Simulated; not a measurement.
ZrIr (rock salt), relaxed with PBE (plane waves, PAW): a = 5.428 Å, b = 5.428 Å, c = 5.428 Å, α = 90.00°, β = 90.00°, γ = 90.00°.

ΔH_f (eV/atom): -0.50
B₀ by P(V) fit (GPa): 155

Problem. The same phase is relaxed and computed with PBEsol in the same code. What are the cell and these values now?

Solution. a = b = c = 5.363 Å, α = β = γ = 90.00°.

- ΔH_f (eV/atom): -0.43
- B₀ by P(V) fit (GPa): 170

Typed or built starts, not in the databases checked: ZrIr, rock salt. All cells were relaxed under the symmetry of their starts (and spin orders); stability against distortions was not tested throughout. Named crystals with no word on spin ran without spin polarisation. Scalar-relativistic: spin–orbit coupling is off unless named, which matters more the heavier the elements.

Potentials: the earlier of the program's two PAW sets. The files were generated under PBE; for other functionals the program regenerates the frozen cores, and for LDA and PBEsol the local potential too.

The program is a plane-wave DFT code.

Formation energies count from the lowest solids of the elements computed at the same level, not from gases.
